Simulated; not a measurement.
Theory: DFT PBE, scalar-relativistic, plane waves, PAW. All cells share a 420 eV cutoff and Γ-centred k meshes spaced at most about 0.3 Å⁻¹ (2π included). No spin polarisation.

Formation energies are uncorrected and refer to the elements' standard structures at the same level (F₂ as a molecule).

All energies are static (0 K, no zero-point motion). Kohn–Sham gaps at this level usually fall short of measured ones.

The competitors are the elements and 10 reference phases of this chemical system (from databases or known types, among them InF3, Li13In3, Li2In, Li3In, Li3In2, Li5In4, LiF, LiIn), relaxed at the same level; other known phases may be missing.

Task: Propose a crystal containing Li, In and F that lies within 0.1 eV/atom of the hull of database phases or under it, with a gap near 3.5 eV.

Result: LiInF4, space group P4/mmm (No. 123), at -2.574 eV/atom against the elements, with a gap of 3.49 eV on its mesh. Li is surrounded by 8 F at 2.27 Å; around In lie 8 F at 2.22 Å; around F lie 2 In at 2.22 Å, 2 Li at 2.27 Å and 6 F at 2.52–2.67 Å.

```
Li In F
1.0
     3.65879    0.00000    0.00000
     0.00000    3.65879    0.00000
     0.00000    0.00000    5.19717
Li In F
1 1 4
Direct
  0.00000 0.00000 0.00000
  0.50000 0.50000 0.50000
  0.50000 0.00000 0.74268
  0.00000 0.50000 0.25732
  0.50000 0.00000 0.25732
  0.00000 0.50000 0.74268
```

The lowest competing phase:

```
 phase    space group             source  share of atoms  ΔE_f (eV/atom)
LiInF4  Pbcn (No. 60)  Materials Project          1.0000          -2.657
```

The candidate lies 83 meV/atom above it. The candidate matches no cell in the subsets of the Crystallography Open Database and the Materials Project at hand. It is metastable at best. Whether it is a true minimum wasn't tested by phonons. The answer needn't be unique; the calculation gave this one.
